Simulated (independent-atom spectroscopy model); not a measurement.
X-ray reflectivity of Ti / InP

Calculated: specular X-ray reflectivity by Parratt recursion with Névot-Croce roughness and Henke factors; no beam divergence or background; θ is the grazing angle of incidence, not 2θ. Photon energy 8047.8 eV; layers from the top.

```tsv
layer	density (g/cm³)	thickness (nm)	roughness of its top (nm)
Ti	4.3	15.2	0.32
InP	4.81	substrate	0.38
```

(θ (°), log₁₀ R): (0.100, -0.03), (0.150, -0.04), (0.200, -0.07), (0.250, -0.12), (0.300, -0.48), (0.350, -1.14), (0.400, -1.42), (0.450, -1.74), (0.500, -2.05), (0.550, -2.25), (0.600, -2.36), (0.650, -2.49), (0.700, -2.67), (0.750, -2.87), (0.800, -3.01), (0.850, -3.08), (0.900, -3.14), (0.950, -3.26), (1.000, -3.41), (1.050, -3.55), (1.100, -3.62), (1.150, -3.66), (1.200, -3.72), (1.250, -3.83), (1.300, -3.97), (1.350, -4.06), (1.400, -4.10), (1.450, -4.13), (1.500, -4.19), (1.550, -4.31), (1.600, -4.42), (1.650, -4.49), (1.700, -4.51), (1.750, -4.54), (1.800, -4.61), (1.850, -4.73), (1.900, -4.83), (1.950, -4.87), (2.000, -4.88), (2.050, -4.92)

The reflectivity stays below one half from 0.3° on. Away from its ends the grid shows no minima deeper than 0.02 in log₁₀ R, and log₁₀ R is -4.9 at 2.05°.
